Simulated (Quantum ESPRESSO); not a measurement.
# HfBrN: field gradients at the nuclei

```
CELL_PARAMETERS angstrom
      3.55824     0.00000     0.00000
      0.00000     4.10403     0.00000
      0.00000     0.00000     8.90517
ATOMIC_POSITIONS crystal
  Hf 0.50000 0.00000 0.09609
  Hf 0.00000 0.50000 0.90391
  Br 0.50000 0.50000 0.67111
  Br 0.00000 0.00000 0.32889
  N  0.50000 0.50000 0.03405
  N  0.00000 0.00000 0.96595
```
Geometry: a computed entry of the Materials Project; it was not checked against measured cells. It is HfBrN in Pmmn; whether this form has been observed was not checked. Stability against distortions was not tested. Forces on the atoms reach 0.12 eV/Å at this level. The layers lie 3.0 Å apart; this gap hangs on dispersion, and neither it nor the stacking was checked against the measured crystal. The run has no spin polarisation.

Computed: field gradients by the PAW reconstruction of the field gradient on a scalar-relativistic PBE ground state (a modified build of Quantum ESPRESSO, JTH datasets), 25 Ha, k-mesh 6×6×3 through Γ.

| site | site symmetry | Vzz (10²¹ V/m²) | η_Q | ∣C_Q∣ (MHz) |
|---|---|---|---|---|
| Hf (atoms 1, 2) | mm2 | 22.28 | 0.45 | 1820 (¹⁷⁷Hf) |
| Br (atoms 3, 4) | mm2 | -11.52 | 0.20 | 87.2 (⁷⁹Br) |
| N (atoms 5, 6) | mm2 | 0.67 | 0.64 | 0.33 (¹⁴N) |

Quadrupole moments taken as inputs (sizes, barn, from the tables of PySCF and pymatgen): ¹⁷⁷Hf 3.37, ⁷⁹Br 0.313, ¹⁴N 0.0204.

Principal values are ordered |Vxx| ≤ |Vyy| ≤ |Vzz|, η = (Vxx − Vyy)/Vzz, and C_Q = eQVzz/h is given by its size. Cores are frozen. Against all-electron runs on small test molecules, this scheme's |Vzz| missed by −5 % on Br, under 1 % on N. Hf had no test against all-electron runs. Spin–orbit coupling is left out, a limit on Hf.
